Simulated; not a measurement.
# BP and its competing phases

Level of theory: DFT PBE, scalar-relativistic, plane waves, PAW. Settings: cutoff 420 eV, Γ-centred meshes spaced at most about 0.3 Å⁻¹ (2π included), Gaussian smearing. No spin polarisation.

Energies over the elements count from the elements' standard structures at the same level, with no fitted energy shifts. The references include black phosphorus.

These are static total energies at zero pressure. Weakly bound directions are ill-defined at this level, which has no dispersion term (R3m), and this can change margins and order among such cells. The reference form of P is held partly by dispersion forces, which this level lacks.

The competitors are the elements and 2 reference phases of this chemical system (from databases or known types: B6P, BP), relaxed at the same level; other known phases may be missing.

The candidate was reached from: random cell.

```cif
data_structure
_symmetry_space_group_name_H-M 'R3m:H'
_symmetry_Int_Tables_number 160
_cell_length_a 3.2141
_cell_length_b 3.2141
_cell_length_c 13.4242
_cell_angle_alpha 90.000
_cell_angle_beta 90.000
_cell_angle_gamma 120.000
_cell_volume 120.10
loop_
_atom_site_label
_atom_site_type_symbol
_atom_site_symmetry_multiplicity
_atom_site_Wyckoff_symbol
_atom_site_fract_x
_atom_site_fract_y
_atom_site_fract_z
_atom_site_occupancy
B1 B 3 a 0.33333 0.66667 0.20713 1
P1 P 3 a 0.00000 0.00000 0.20731 1
```

**Question.** Is it stable, and against what?

**Answer.** Not the lowest form: another structure of the same formula lies lower. Its formation energy is -0.051 eV/atom. The lowest competing phase at this composition is this:

```json
{"phase": "BP", "space group": "F-43m (No. 216)", "source": "Materials Project", "share of atoms": "1.0000", "ΔE_f (eV/atom)": "-0.429"}
```

The candidate lies 0.38 eV/atom above this phase. The candidate matches no cell in the subsets of the Crystallography Open Database and the Materials Project at hand. The margin is far too high for a likely synthesis.
